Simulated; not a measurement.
The relaxed structure here is a generated cell of NbP: the first start was made by a random draw of sites in a space group, and the end was not matched to a known phase here, so it may be hypothetical.

A relaxed structure of NbP. Space group P6/mmm (No. 191). The numbers are results of r2SCAN (plane waves to 500 eV, PAW, scalar-relativistic), not measurements.

Space group P6/mmm (No. 191); a = b = 2.886 Å, c = 4.971 Å, α = β = 90.00°, γ = 120.00°

| atom | site | symmetry | x | y | z |
|---|---|---|---|---|---|
| Nb | 1a | 6/mmm | 0.0000 | 0.0000 | 0.0000 |
| P | 1b | 6/mmm | 0.0000 | 0.0000 | 0.5000 |

```json
{
  "volume_per_atom": "17.92 Å³",
  "band_gap": "zero (metallic)",
  "Density of states at the Fermi level": "about 0.90 states/eV/atom (0.05 eV Fermi–Dirac broadening, 18×18×10 k-mesh)",
  "shortest_distances": "Nb–P 2.49 Å; Nb–Nb 2.89 Å; P–P 2.89 Å",
  "k-mesh": "18×18×10"
}
```

No spin polarisation in the result.

The run could not lose the symmetry of its start: the end is stationary, and may be a saddle point rather than a minimum.

All atoms sit on sites fixed by symmetry, so only the cell could relax.
